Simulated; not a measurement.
Which starts lead to the lowest Cr₃As₂ cell?

Theory: DFT PBE, scalar-relativistic, plane waves, PAW. The screen uses 420 eV, coarse Γ-centred meshes (up to 0.6 Å⁻¹ on the start cell), Gaussian smearing of 0.2 eV, tolerances of 0.08 eV/Å and 0.8 GPa and 16 steps at most, with the symmetry of each start kept. Magnetic atoms start with parallel moments. Energies are free energies per atom, good to about 0.1 eV/atom between metallic cells, end volumes are rough, and groups of ends are read at 0.1 Å.

The candidates are structure types from databases with the species swapped and random cells on Wyckoff sites, with guessed sizes. Not shown: 2 further candidates, unfinished, in doubt or set aside.

```
 #              made from                     sites  V start (Å³/atom)
 1     P2Rh3 cell (P-4m2)          Cr 1a, 2g; As 2g               14.2
 2   random sites (P-6m2)      Cr 2i, 1c; As 1b, 1e               19.8
 3    random sites (R-3m)          Cr 3b, 6c; As 6c               20.1
 4    random sites (Pm-3)          Cr 6f; As 3d, 1b               17.6
 5    random sites (R-3m)          Cr 9e; As 3b, 3a               17.7
 6   random sites (Fd-3m)        Cr 16c, 8b; As 16d               16.3
 7    Co3Ge2 cell (P-6m2)      Cr 2i, 1b; As 1a, 1d               15.1
 8    random sites (P3m1)  Cr 1c, 1b, 1c; As 1b, 1a               18.8
 9  random sites (I4/mmm)          Cr 4e, 2a; As 4c               16.1
10  random sites (P4/mmm)          Cr 2e, 1b; As 2f               16.4
11  random sites (P4/mmm)          Cr 2f, 1a; As 2g               18.2
12    random sites (Cmmm)      Cr 4j, 2c; As 2a, 2b               17.8
13  random sites (P4/mmm)          Cr 2e, 1d; As 2f               17.5
14    random sites (R-3m)          Cr 3a, 6c; As 6c               16.4
15     Tl2F3 cell (Pm-3m)          Cr 3d; As 1b, 1a               16.6
16    random sites (Pmmm)          Cr 2o, 1d; As 2r               17.1
17  random sites (I4/mmm)          Cr 4e, 2a; As 4d               20.5
18   random sites (Pm-3m)          Cr 3c; As 1b, 1a               17.8
19     Sm2O3 cell (P-3m1)          Cr 2d, 1a; As 2d               14.8
20    random sites (P6mm)      Cr 2b, 1a; As 1a, 1a               20.2
```

Question: Rank the ends, and say which starts fall together.

Answer: The lowest end has space group P-6m2 (No. 187) and 14.3 Å³/atom; candidates 7 and 8 both fall into it. The lowest start before relaxing, candidate 7, is one of them.

```
 #  E start (eV/atom)  E end (eV/atom)  end group  V end (Å³/atom)       finished  same end as
 8               0.53             0.00      P-6m2             14.3            yes            -
 7               0.07             0.03      P-6m2             14.0            yes            8
 1               0.17             0.12      P-4m2             15.2            yes            -
19               0.23             0.14      P-3m1             15.5            yes            -
 3               1.29             0.35       R-3m             14.9            yes            -
17               1.05             0.39     I4/mmm             16.0            yes            -
14               0.76             0.43       R-3m             16.7  stopped early            -
 5               0.86             0.50       R-3m             16.2  stopped early            -
16               0.69             0.51       Pmmm             15.6            yes            -
 2               1.85             0.53      P-6m2             21.0            yes            -
 9               1.02             0.56     I4/mmm             16.8            yes            -
12               0.83             0.68       Cmmm             17.5            yes            -
20               1.55             0.69       P6mm             19.5            yes            -
15               0.99             0.75      Pm-3m             21.0            yes            -
18               0.87             0.75      Pm-3m             20.9            yes           15
10               1.12             0.95     P4/mmm             18.9            yes            -
13               1.21             0.95     P4/mmm             18.7            yes           10
 6               2.24             1.21      Fd-3m             24.6            yes            -
11               3.33             1.28     P4/mmm             29.1            yes            -
 4               3.94             1.34       Pm-3             23.6            yes            -
```

Energies count from the lowest end; groups are read at 0.1 Å. Cells stopped early, at the step cap or the time limit, are upper bounds. Ends are matched loosely, so a merged end can be a slightly distorted copy, and ends listed apart can be strained forms of one structure.

Other magnetic orders may lie lower. The runs shown took about 44 CPU minutes on Arm Neoverse V1, a shared host. Some types were kept out of the candidates beforehand, so the set may lack a known form.
